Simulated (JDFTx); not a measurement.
FeNi(001) slab cut from bulk FeNi (space group P4/mmm, indices of the conventional cell, lattice of the Materials Project entry mp-2213, not re-optimised): 5 atoms in 5 planes, a 1x1 cell of 6.31 Å² (|a| = 2.512, |b| = 2.512 Å), 7.1 Å between the outermost planes, Fe outermost, slab composition Fe3Ni2, cell height 23.1 Å, 10×10×1 k mesh, Fermi smearing 0.004 Ha, spin-polarised from a ferromagnetic start. Whether this polymorph is the ambient one wasn't checked.

Profiles through the double layer of this slab, charged, in linear PCM (GLSSA13), water, 1 M NaCl; PBE, GBRV ultrasoft potentials, plane waves to 20/100 Ha, a modified build of JDFTx. z is the height above the outermost atoms, φ the plane-averaged electrostatic potential energy of an electron (zero in the bulk liquid), ρ_b the bound charge of solvent and ions, s the cavity shape function (0 in the solid, 1 in the liquid).

```tsv
z (Å)	n (e/Å³)	s	φ (eV)	ρ_b (10⁻³ e/Å³)
0.86	0.1807	0.00	-4.940	0.00
1.32	0.0533	0.00	-1.640	-0.30
1.78	0.0172	0.00	-0.351	-5.73
2.24	0.0055	0.10	-0.032	-1.75
2.71	0.0018	0.72	-0.017	1.59
3.17	0.0006	0.99	-0.014	0.61
3.63	0.0002	1.00	-0.012	0.19
4.09	0.0001	1.00	-0.010	0.06
4.55	0.0000	1.00	-0.009	0.02
5.02	0.0000	1.00	-0.008	0.00
5.48	0.0000	1.00	-0.007	0.00
5.94	0.0000	1.00	-0.006	0.00
6.40	0.0000	1.00	-0.005	0.00
6.86	0.0000	1.00	-0.004	0.00
7.33	0.0000	1.00	-0.004	0.00
7.79	0.0000	1.00	-0.003	0.00
```

**Question.** Is the electrode positively or negatively charged, and roughly by how much?

**Answer.** Positively: σ = 4.0 μC/cm² per face. The liquid's bound charge is of the opposite sign overall, and far from the surface φ decays with the screening length (3.0 Å).
